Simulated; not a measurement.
## Calculated with an electronic-structure code: Cs₂SrI₂Br₄, settings compared

Input:

```yaml
crystal:
  lattice:
    - [-4.295398, 4.295398, 4.596798]
    - [4.295398, -4.295398, 4.596798]
    - [4.295398, 4.295398, -4.596798]
  atoms:
    - { symbol: Sr, position: [0.0, 0.0, 0.0] }
    - { symbol: I, position: [0.34815, 0.34815, 0.0] }
    - { symbol: I, position: [0.65185, 0.65185, 0.0] }
    - { symbol: Cs, position: [0.75, 0.25, 0.5] }
    - { symbol: Cs, position: [0.25, 0.75, 0.5] }
    - { symbol: Br, position: [0.20356, 0.20356, 0.40712] }
    - { symbol: Br, position: [0.20356, 0.79644, 0.0] }
    - { symbol: Br, position: [0.79644, 0.79644, 0.59288] }
    - { symbol: Br, position: [0.79644, 0.20356, 0.0] }
  symmetry: { tolerance: 0.0003 }
kpoints:
  mp_grid: { grid: [3, 3, 3], shift: [0, 0, 0] }
magnetization:
  spin_polarized: false
scf:
  occupations: { method: gaussian, width: 0.114 }
hamiltonian:
  pseudopotentials: { kind: paw }
  xc: pbe
basis:
  ecutwfc: 420
output:
  forces: true
  stress: true
  eigenvalues: true
```

Run with:

```bash
dft run input.yaml --threads 1 --pin off --max-ram 2560MiB --backend cpu --events-out ev --progress --plain --runs-dir out
```

Origin of the cell: a known structure type with other elements, at an estimated volume, so it need not be a known compound.

Output of this run (shortened):

```
SCF iter   1: F=—  HF=-41052.486737 eV  Δρ=4.05e-3  dr2=1.47e-1  defer=6
SCF iter   2: F=—  HF=-41052.469020 eV  Δρ=2.20e-3  dr2=3.32e-2  defer=10
SCF iter   3: F=—  HF=-41052.462822 eV  Δρ=7.68e-4  dr2=5.14e-3  defer=10
SCF iter   4: F=—  HF=-41052.462057 eV  Δρ=1.49e-4  dr2=1.71e-4  defer=10
SCF iter   5: F=—  HF=-41052.462054 eV  Δρ=5.18e-5  dr2=1.72e-5  defer=10
SCF iter   6: F=—  HF=-41052.461981 eV  Δρ=2.91e-5  dr2=5.60e-6  defer=10
SCF iter   7: F=—  HF=-41052.461981 eV  Δρ=1.48e-5  dr2=1.35e-6  defer=10
SCF iter   8: F=-41052.461981 eV  HF=-41052.461981 eV  Δρ=4.31e-6  dr2=6.17e-8
SCF 1 converged in 8 iterations: F = -41052.461981 eV  dr2 = 6.17e-8
SCF converged after 8 iterations
Free energy (F): -41052.461981 eV
Harris-Foulkes:  -41052.461981 eV  (|F-HF|=5.68e-8)
Internal energy: -41052.420339 eV  (E = F + TS)
E sigma→0 (E₀):  -41052.441160 eV
Entropy (-TS):   -0.041642 eV (-4.627 meV/atom)
Fermi energy:    4.088407 eV
--- Per-component energies (eV) ---
  E_band       = -1063.892325
  E_kinetic    = 1466.147132
  E_local      = -7156.779141  (includes V_loc(G=0)·N_el)
  E_nonlocal   = 365.678870
  E_hartree    = 3159.527742
  E_xc         = -1845.752905
  E_vxc        = -1098.753680  (∫ρ·V_xc dr)
  E_paw        = -31446.071768  (= ΣΔE_a)
  E_vpaw       = -959.244166  (= ΣTr[D̂ρ^β])
  E_aug_tail   = -0.000009  (compensation charges beyond the density's cutoff)
  E_ewald      = -5595.170260
  E_smearing   = -0.041642  (= −TS)
  Σ components = -41052.461981   (vs F -41052.461981, Δ=0.00e0)
--- Forces (eV/Å), atoms counted from 1 ---
  atom   1  Sr     0.000000     0.000000    -0.000000
  atom   2  I      0.000000    -0.000000     0.600292
  atom   3  I      0.000000    -0.000000    -0.600292
  atom   4  Cs    -0.000000    -0.000000     0.000000
  atom   5  Cs     0.000000     0.000000     0.000000
  atom   6  Br     3.251754     3.251754     0.000000
  atom   7  Br    -3.251754     3.251754     0.000000
  atom   8  Br    -3.251754    -3.251754     0.000000
  atom   9  Br     3.251754    -3.251754     0.000000
  max |Σ_I F_I| component: 8.88e-16 eV/Å
--- Stress (GPa, compression-positive) ---
       11.622013       0.000000       0.000000
        0.000000      11.622013      -0.000000
        0.000000      -0.000000       2.169279
  P = ⅓ Tr σ = 8.4711 GPa (84.711 kbar)
```

The same input was run again with these changes:

1. `basis.ecutrho_ratio` default → 8; `scf.n_extra_bands` default → 32; `hamiltonian.pseudopotentials` { kind: paw } → { kind: paw, source: jth }
2. `basis.ecutwfc` 420 → "450 eV"; `kpoints.mp_grid.grid` [3, 3, 3] → [2, 2, 2]
3. `kpoints.mp_grid.grid` [3, 3, 3] → [4, 4, 4]
4. `kpoints.mp_grid.grid` [3, 3, 3] → [1, 1, 1]; `scf.max_iter` default → 60

| run | end | SCF iterations | P (GPa) | max force component (eV/Å) | moment (μB) | ΔE(σ→0) (meV/atom) |
| --- | --- | --- | --- | --- | --- | --- |
| base | converged | 8 | 8.47 | 3.252 | – | 0 |
| 1 | converged | 10 | 8.50 | 3.230 | – | – |
| 2 | converged | 10 | 8.43 | 3.200 | – | -1.52 |
| 3 | converged | 8 | 8.40 | 3.222 | – | -3.45 |
| 4 | converged | 8 | 11.36 | 2.885 | – | 232.47 |

Energies are compared only where functional, datasets, charge and starting cell are the same.

Not properties of the system: run 4 (one k-point for a small cell).

Caveats of the base run: no spin-orbit coupling, though heavy elements are present; the k mesh is coarse if the cell is a metal.

Run 1: the cutoff lies below the datasets' advice.

The base run ran for 10 s on 1 thread of Arm Neoverse V1, on a shared host, peak memory 0.58 GiB, from the program's own first density.
